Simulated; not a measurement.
Relaxed-ion elastic tensor of NbN in space group P-6m2 (No. 187; Nb on 1f, N on 1c) in GPa (Voigt order), plane-wave PAW PBE; density 8.11 g/cm³, 10.94 Å³ per atom.

```
567  201  132  0.0  0.0  0.0
201  567  132  0.0  0.0  0.0
132  132  760  0.0  0.0  0.0
0.0  0.0  0.0  213  0.0  0.0
0.0  0.0  0.0  0.0  213  0.0
0.0  0.0  0.0  0.0  0.0  183
```

Problem. Is the crystal mechanically stable?

Solution. Yes: the smallest eigenvalue of C is 183 GPa.

Problem. Work out the Voigt, Reuss and Hill averages.

Solution. K_V = 314, K_R = 312, K_H = 313; G_V = 217, G_R = 210, G_H = 214 GPa.

Problem. Give Young's modulus, Poisson's ratio, Pugh's ratio and the universal anisotropy index.

Solution. E = 9KG/(3K + G) = 522 GPa; ν = 0.22; K/G = 1.46 (brittle by the Pugh limit of 1.75); A_U = 5G_V/G_R + K_V/K_R − 6 = 0.16.

Problem. Estimate the sound speeds and the Debye temperature.

Solution. v_l = √((K + 4G/3)/ρ) = 8580 m/s, v_t = √(G/ρ) = 5130 m/s, mean 5680 m/s; Θ = (h/k)(3n/4πV)^(1/3) v_m = 762 K.

Problem. Solve the Christoffel equation for the three sound speeds along x, y, z.

Solution. Eigenvalues of C_ijkl n_j n_l equal ρv². In km/s, slowest first: x 4.75, 5.12, 8.36; y 4.75, 5.12, 8.36; z 5.12, 5.12, 9.68.

Problem. How much does each axis shrink under pressure?

Solution. Linear compressibilities β_i = Σ_j S_ij (j = 1 to 3): x 1.1, y 1.1, z 0.92 per TPa.

The workflow started from a Materials Project entry (that database holds measured and hypothetical structures alike); the Crystallography Open Database files this formula in space group No. 187, but the cells were not matched. It is not the phase usual at ambient conditions (space group No. 225). Symmetry was held in the PBE relaxation; of distortions, only those at the zone centre were tested. No spin polarisation was allowed. As this level gives no gap, shear constants depend on the k-mesh and smearing (Fermi–Dirac, 0.1 eV here).

Potentials: the later of the program's two PAW sets.
